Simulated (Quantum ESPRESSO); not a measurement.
```
CaTiO3
1.0
    3.88947     0.00000     0.00000
    0.00000     3.88947     0.00000
    0.00000     0.00000     3.88947
Ca Ti O
1 1 3
Direct
  0.50000   0.50000   0.50000
  0.00000   0.00000   0.00000
  0.00000   0.50000   0.00000
  0.50000   0.00000   0.00000
  0.00000   0.00000   0.50000
```
The cell comes from the Materials Project (a computed structure). It is CaTiO3 in Pm-3m; whether this form has been observed was not checked. Stability against distortions was not tested. The run has no spin polarisation.

A lattice sum over point charges, one formal value an element (Ca +2, Ti +4, O -2), with no Sternheimer factor, costs far less than a self-consistent run. Taken along the main axis of each site's self-consistent tensor, it gives:

```json
[
 {"site": "O (atoms 3, 4, 5)", "V along that axis, point charges (a.u.)": "0.216"}
]
```

Task: How do the values of PBE PAW (JTH datasets; density from pw.x of a modified build of Quantum ESPRESSO, gradients reconstructed from it by a script) compare?

Result: 
```
site  Vzz, PAW (a.u.)  PAW over point charges
----  ---------------  ----------------------
O               0.036                     0.2
```
  Cores are frozen. Against all-electron runs on small test molecules, this scheme's |Vzz| missed by −2 to +6 % on O.
